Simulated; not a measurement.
NiH (rock salt, Fm-3m) under volume change, DFT-PBE with PAW potentials, scaled uniformly.

| V (Å³/atom) | E − E(relaxed) (meV/atom) | P (GPa) |
|---|---|---|
| 5.869 | 38.3 | 23.07 |
| 6.062 | 16.0 | 14.06 |
| 6.256 | 3.8 | 6.44 |
| 6.449 | 0.0 | -0.01 |
| 6.643 | 3.4 | -5.48 |
| 6.836 | 12.9 | -10.11 |
| 7.030 | 27.5 | -14.03 |

Problem. What does a third-order Birch–Murnaghan fit give for V₀, B₀ and B′?

Solution. V₀ = 6.45 Å³/atom, B₀ = 198 GPa, B′ = 4.5.

The workflow started from a Materials Project entry (that database holds measured and hypothetical structures alike); the Crystallography Open Database copy checked does not list it. Whether it is the stable phase at ambient conditions was not checked. The PBE relaxation kept the symmetry of its start; of distortions, only those at the zone centre were tested. No spin polarisation was allowed.

Potentials: the later of the program's two PAW sets.
